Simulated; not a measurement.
MnCd$_{4}$Te$_{5}$:
```xyz
10
Lattice="-5.1464 5.1464 3.2554 5.1464 -5.1464 3.2554 5.1464 5.1464 -3.2554" Properties=species:S:1:pos:R:3 pbc="T T T"
Mn     5.1464     0.0000     1.6277
Cd     4.1127     3.0699    -1.6317
Cd     2.0764    -1.0337     4.8871
Cd     1.0337     2.0764     1.6236
Cd     3.0699     6.1801     1.6317
Te     3.1397     0.9974     0.0520
Te     4.1490    -2.0066     3.2033
Te     2.0066     4.1490     3.3074
Te     0.9974     7.1530    -0.0520
Te     0.0000     0.0000     3.2554
```
The run started spin-polarised and ended ferromagnetic, with 5.0 μB per cell.

Relaxed with r²SCAN. Special points in fractions of this cell's reciprocal vectors: Γ (0.000, 0.000, 0.000); X (0.000, 0.000, 0.500); M (-0.500, 0.500, 0.500); Z (0.350, 0.350, -0.350); Z0 (-0.350, 0.650, 0.350); P (0.250, 0.250, 0.250); N (0.000, 0.500, 0.000).

### Question
List the band energies nearest the valence-band maximum at these points for DFT-r²SCAN with PAW potentials.

### Answer
In eV from the valence-band maximum; about four levels below and three above (degenerate sets whole), none deeper than 8.9 eV; points with the same levels are listed once.

```
k                         below                above
---  --------------------------  -------------------
Γ ↑  -1.75 -1.75 0.00 0.00 0.00  1.13 3.93 3.97 3.97
X ↑     -1.29 -0.89 -0.72 -0.42       2.75 2.78 2.95
M ↑     -1.34 -1.27 -1.11 -1.11       2.75 2.81 3.21
Z ↑     -1.21 -1.14 -1.14 -0.91  2.85 3.01 3.08 3.08
P ↑     -0.87 -0.72 -0.72 -0.69       2.73 2.76 2.81
N ↑     -0.93 -0.83 -0.78 -0.63       2.08 3.13 3.21
Γ ↓     -1.83 -0.64 -0.61 -0.61       1.33 2.09 2.38
X ↓     -1.51 -1.26 -1.18 -0.75       1.74 2.09 2.11
M ↓     -1.55 -1.55 -1.46 -1.32       1.78 1.82 2.08
Z ↓     -1.60 -1.33 -1.29 -1.29  1.87 2.11 2.23 2.23
P ↓     -1.17 -1.05 -1.05 -1.04       2.13 2.25 2.28
N ↓     -1.35 -1.14 -1.02 -0.95       1.97 2.06 2.33
```

Space group I-4. The workflow started from a Materials Project entry (that database holds measured and hypothetical structures alike); the Crystallography Open Database copy checked does not list it. Whether it is the stable phase at ambient conditions was not checked. The cell was relaxed with r²SCAN under the symmetry of its start; whether a distortion lowers the energy is not shown. Magnetic state: ferromagnetic, the only order run, not a proven ground state. The cell computed holds one magnetic atom, so no antiferromagnetic order was within reach. Other orbital occupations within this spin state were not tried. No Hubbard U is applied. Spin–orbit coupling is left out wherever it is not named.

Potentials: the later of the program's two PAW sets.
